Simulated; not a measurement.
ZrCl4:
```
CELL_PARAMETERS angstrom
      6.14400     0.00000     0.00000
      0.00000     7.14678     0.00000
     -1.99563     0.00000     5.73803
ATOMIC_POSITIONS crystal
  Zr 0.00000 0.83105 0.75000
  Zr 0.00000 0.16895 0.25000
  Cl 0.73711 0.37300 0.00952
  Cl 0.26289 0.62700 0.99048
  Cl 0.26289 0.37300 0.49048
  Cl 0.73711 0.62700 0.50952
  Cl 0.23461 0.88939 0.49596
  Cl 0.76539 0.11061 0.50404
  Cl 0.76539 0.88939 0.00404
  Cl 0.23461 0.11061 0.99596
```

x, y and z are the axes in which the lattice vectors are written.

Give the high-frequency dielectric tensor and the Born effective charge tensors of the independent atoms from DFPT, the unnamed program at the LDA level (PAW).


ε∞:
```
 3.55   0.00  -0.01
 0.00   3.75   0.00
-0.01   0.00   4.04
```
Z* of atom 1 (Zr), rows: field, columns: displacement, in e:
```
 3.39   0.00  -0.19
 0.00   4.02   0.00
-0.21   0.00   4.92
```
Z* of atom 3 (Cl), rows: field, columns: displacement, in e:
```
-0.70   0.48  -0.40
 0.56  -1.11   0.65
-0.45   0.59  -1.03
```
Z* of atom 7 (Cl), rows: field, columns: displacement, in e:
```
-0.99  -0.07   0.50
-0.07  -0.90   0.62
 0.55   0.75  -1.43
```

Space group P2/c. The first step of the workflow began from a Materials Project structure, measured or hypothetical; the Crystallography Open Database files this formula in space group No. 13, but the cells were not matched. Whether it is the stable phase at ambient conditions was not checked. The cell was relaxed with LDA under the symmetry of its start; whether a distortion lowers the energy is not shown. No spin polarisation was allowed. A crystal of weakly bound chains computed without a dispersion correction: the cell and the soft elastic constants depend strongly on that. Spin–orbit coupling is left out wherever it is not named.

Potentials: the earlier of the program's two PAW sets. The files were generated under PBE; for other functionals the program regenerates the frozen cores, and for LDA and PBEsol the local potential too.
